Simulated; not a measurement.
CmAu, relaxed from a CuAu-type start to space group Pm-3m (read at 0.02 Å)

The computed numbers are results of PBE, scalar-relativistic (collinear spin) in a plane-wave PAW code at 420 eV, 10×10×10 k-mesh, Gaussian smearing of 0.05 eV. The datasets are the program's generated set soft_2.

```yaml
crystal:
  lattice:
    - [3.66432, 0.00000, 0.00000]
    - [0.00000, 3.66432, 0.00000]
    - [0.00000, 0.00000, 3.66440]
  atoms:
    - { symbol: Cm, position: [0.00000, 0.00000, 0.00000] }
    - { symbol: Au, position: [0.50000, 0.50000, 0.50000] }
```

This is a trial structure made by placing the elements on a prototype's sites, so it needn't be the stable form.

The geometry is fixed. Moments are started on Cm in several ways. q is the propagation vector of an order in a doubled cell, in units of this cell's reciprocal vectors; doubled cells take an equivalent mesh or are counted from a ferromagnetic run in the same cell, unless said otherwise. Energies count from the first row, the state in which the cell was relaxed.

The starts:
- ferromagnetic
- no spin polarisation
- antiparallel, q = (0, 0, 1/2)
- antiparallel, q = (0, 1/2, 1/2)
- antiparallel, q = (1/2, 1/2, 1/2)

Q: Which start ends lowest?

A: Lowest: antiparallel, q = (0, 1/2, 1/2).

| start | largest typed moment (μB) | ΔE (meV/atom) | gap on the mesh (eV) | P (GPa) | final spin moments (μB) |
| --- | --- | --- | --- | --- | --- |
| ferromagnetic | 7.40 | 0.0 | metal | 0.0 | Cm 6.73 |
| no spin polarisation | 0.00 | 2486.6 | metal | -6.8 | none |
| antiparallel, q = (0, 0, 1/2) | 7.00 | 3.6 | metal | 0.2 | Cm 6.74, -6.74 |
| antiparallel, q = (0, 1/2, 1/2) | 7.00 | -5.5 | metal | 0.2 | Cm 6.79, -6.79 |
| antiparallel, q = (1/2, 1/2, 1/2) | 7.00 | 3.4 | metal | 0.4 | Cm 6.73, -6.73 |

The program warned that a state may lie lower still than the lowest row, perhaps of another order.

The program noted a lower state or an instability beside: antiparallel, q = (0, 0, 1/2); antiparallel, q = (1/2, 1/2, 1/2). The lower rows of the table may be what it saw.

The row without spin polarisation prices the pairing of the open shell's electrons, not a magnetic ordering energy.

Only orders that fit these small cells were tried, so the real crystal's order may be another.

Without a U the 5f levels of Cm lie too near the Fermi level, so their share of the states there, and what hangs on it, is overstated. Spin–orbit coupling is left out. Site moments are of spin, integrated over atomic spheres.

The open shells may stand above their lowest state.

Run times: 7 of the runs behind this (inputs of 2 to 4 atoms) took 6.1 s to 4.2 min of wall time each (median 32 s), on 2 threads (processor not recorded). Of these: PBE single point (5 runs, 2 to 4 atoms), 6.1 to 51 s each; PBE fixed-volume relaxation (2 atoms), 39 s. This isn't a like-for-like benchmark. The program was a development build.
